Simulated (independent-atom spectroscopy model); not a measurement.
**Lu₃Mg₂CrS₈: photoelectron survey**

Material: Lu₃Mg₂CrS₈, density 4.648 g/cm³ (from a DFT-relaxed cell). Simulated survey. Each area is atoms × Dirac-Hartree-Slater cross section × dipole angular factor (unpolarised light) × TPP-2M mean free path, with flat transmission and tabulated elemental binding energies, so there are no chemical shifts. The TPP-2M gap parameter is set to 0, which shortens the paths if the solid is an insulator. Listed are full shells bound by more than 14 eV, with kinetic energy above 150 eV and area above 1 % of the strongest (a doublet is listed only if both partners pass the cuts on binding and kinetic energy, and then whole if its stronger partner passes 1 %); Auger lines and the 2s levels of N, O and F are left out, and shallow levels are bands in real solids.

Conditions: photon energy 1253.6 eV, 54.7° between source and analyser.

```csv
binding energy (eV),assignment,relative intensity
26.7,Lu 5p3/2,8.1
33.6,Lu 5p1/2,3.7
42.2,Cr 3p,5.8
49.3,Mg 2p,3.7
57.3,Lu 5s,4.0
74.1,Cr 3s,2.6
88.6,Mg 2s,5.3
162.5,S 2p3/2,43.6
163.6,S 2p1/2,22.2
196.3,Lu 4d5/2,100.0
206.1,Lu 4d3/2,68.2
230.9,S 2s,46.4
359.2,Lu 4p3/2,46.7
412.4,Lu 4p1/2,18.1
506.8,Lu 4s,14.8
574.1,Cr 2p3/2,25.1
583.8,Cr 2p1/2,12.8
696.0,Cr 2s,9.6
```

Question: How do the shares of the listed intensity compare with the atomic fractions?

Answer: Lu: 59.8 % of the intensity, 21.4 % of the atoms; S: 25.5 % of the intensity, 57.1 % of the atoms; Cr: 12.7 % of the intensity, 7.1 % of the atoms; Mg: 2.0 % of the intensity, 14.3 % of the atoms. Subshell cross sections and mean free paths differ from peak to peak.
